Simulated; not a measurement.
## CsGa₃Se₂O₆F₆, one structure, two calculations

Cell: a measured structure from the Crystallography Open Database (COD) whose atoms were relaxed with PBE, the cell held.

```cif
data_CsGa3Se2O6F6
_symmetry_space_group_name_H-M 'P6_3mc'
_symmetry_Int_Tables_number 186
_cell_length_a 7.1876
_cell_length_b 7.1876
_cell_length_c 11.8681
_cell_angle_alpha 90.000
_cell_angle_beta 90.000
_cell_angle_gamma 120.000
loop_
_atom_site_label
_atom_site_type_symbol
_atom_site_symmetry_multiplicity
_atom_site_Wyckoff_symbol
_atom_site_fract_x
_atom_site_fract_y
_atom_site_fract_z
Cs Cs 2 b 0.6667 0.3333 0.0763
Ga Ga 6 c 0.6672 0.8336 0.2702
Se9 Se 2 a 0.0000 0.0000 0.4857
Se11 Se 2 b 0.3333 0.6667 0.0523
O13 O 6 c 0.7488 0.8744 0.4246
O19 O 6 c 0.5842 0.7921 0.1130
F25 F 6 c 0.8705 0.7411 0.2285
F31 F 6 c 0.4630 0.9260 0.3081
```

One atom of each set is listed.

First run. Method: Kohn–Sham DFT, PBE, plane waves and PAW, scalar-relativistic, 420 eV cutoff, Γ-centred 4×4×2 k-points, Fermi–Dirac smearing 0.02 eV.

```csv
site,V_zz (10²¹ V/m²),η
Cs,1.06,0.00
Ga,-6.96,0.11
Se9,-37.6,0.00
Se11,-37.0,0.00
O13,14.17,0.45
O19,14.03,0.34
F25,11.65,0.47
F31,11.86,0.35
```

Second run. The same atoms and settings, except that the functional is r2SCAN and the cutoff is 500 eV.

Problem. What does the second run give?

Solution. 

```
site   V_zz     η  change of V_zz
  Cs   1.21  0.00           +0.15
  Ga  -7.22  0.12           -0.26
 Se9  -39.9  0.00           -2.32
Se11  -39.0  0.00           -2.04
 O13  14.74  0.43           +0.57
 O19  14.63  0.32           +0.60
 F25  11.39  0.48           -0.26
 F31  11.53  0.35           -0.33
```

The largest change of V_zz is on Se9, from -37.6 to -39.9. In per cent, |V_zz| changes by +13 on Cs, +4 on Ga, +6 on Se, +4 on O, -3 to -2 on F (all sites that start above 0.5).

Without spin–orbit coupling (the program notes it for Cs) the gradients can shift by some per cent, and by up to a factor of two, as the program warns.
For the second run: The largest force is 0.6 eV/Å, so the atoms aren't at the calculated equilibrium and relaxing them would move these values.

Of two timed runs behind this (inputs of 36 atoms), the shorter took 4.2 min of wall time and the longer 6.3 min, on one thread of Arm Neoverse V1. Launch command: `dft run input.yaml --threads 1 --pin off --max-ram 3072MiB --backend cpu --events-out ev --progress --plain --runs-dir out`. The hosts were shared, and the program was a development build.
